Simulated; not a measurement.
Consider the following.

MnO:
```yaml
crystal:
  lattice:
    - [3.15813, 0.00000, 0.00000]
    - [0.00000, 4.29104, 0.00000]
    - [0.00000, 0.00000, 6.11270]
  atoms:
    - { symbol: Mn, position: [0.00000, 0.50000, 0.64695] }
    - { symbol: Mn, position: [0.50000, 0.00000, 0.35305] }
    - { symbol: Mn, position: [0.00000, 0.50000, 0.14696] }
    - { symbol: Mn, position: [0.50000, 0.00000, 0.85304] }
    - { symbol: O, position: [0.50000, 0.50000, 0.88783] }
    - { symbol: O, position: [0.00000, 0.00000, 0.11217] }
    - { symbol: O, position: [0.00000, 0.00000, 0.61216] }
    - { symbol: O, position: [0.50000, 0.50000, 0.38784] }
```
The run is spin-polarised.

This is the PBEsol-relaxed structure. Cartesian axes are those of the cell as given.

**Question.** All from PBEsol (plane waves, PAW), unless another level is named. Give the Born charges (a third of the trace).

**Answer.** Mn +2.65, O -2.65 e.

**Question.** Next, the electronic dielectric constant ε∞ (DFPT)?

**Answer.** 9.52 (xx), 8.29 (yy), 9.15 (zz).

Space group Pmmn. The first step of the workflow began from a Materials Project structure, measured or hypothetical; the Crystallography Open Database copy checked does not list it. It is not the phase usual at ambient conditions (space group No. 225). Symmetry was held in the PBEsol relaxation, as lowered by the spin order; of distortions, only those at the zone centre were tested, and one mode there is weakly imaginary. Magnetic state: antiferromagnetic (the first two Mn listed opposite in spin to the last two), chosen from 5 collinear starts compared on coarse meshes (ties went to the first, and starts can fall back to one state), not a proven ground state. No Hubbard U is applied.

Potentials: the later of the program's two PAW sets.
